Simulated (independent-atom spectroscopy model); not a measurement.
## X-ray reflectivity of Nb₂O₅ / Ni / SiC

Model calculation of the specular X-ray reflectivity by Parratt recursion with Névot-Croce roughness and Henke factors; no beam divergence or background; θ is the grazing angle of incidence, not 2θ. Photon energy 8047.8 eV; layers from the top.

| layer | density (g/cm³) | thickness (nm) | roughness of its top (nm) |
| --- | --- | --- | --- |
| Nb₂O₅ | 3.99 | 17.9 | 0.13 |
| Ni | 7.6 | 3.24 | 0.38 |
| SiC | 3.21 | substrate | 0.76 |

(θ (°), log₁₀ R): (0.100, -0.01), (0.150, -0.02), (0.200, -0.04), (0.250, -0.07), (0.300, -0.42), (0.350, -1.39), (0.400, -0.93), (0.450, -1.50), (0.500, -2.47), (0.550, -1.61), (0.600, -1.67), (0.650, -2.34), (0.700, -2.92), (0.750, -2.22), (0.800, -2.23), (0.850, -2.77), (0.900, -4.19), (0.950, -2.93), (1.000, -2.78), (1.050, -3.11), (1.100, -4.24), (1.150, -3.89), (1.200, -3.44), (1.250, -3.49), (1.300, -3.82), (1.350, -4.22), (1.400, -4.27), (1.450, -4.03), (1.500, -3.90), (1.550, -3.98), (1.600, -4.40), (1.650, -4.85), (1.700, -4.27), (1.750, -4.06), (1.800, -4.23), (1.850, -4.89), (1.900, -4.96), (1.950, -4.39), (2.000, -4.30), (2.050, -4.60), (2.100, -5.32), (2.150, -4.97), (2.200, -4.60), (2.250, -4.61), (2.300, -4.94), (2.350, -5.42), (2.400, -5.10), (2.450, -4.84), (2.500, -4.88), (2.550, -5.18)

The reflectivity stays below one half from 0.3° on. Away from its ends the grid shows 10 minima deeper than 0.02 in log₁₀ R, and log₁₀ R is -5.2 at 2.55°.
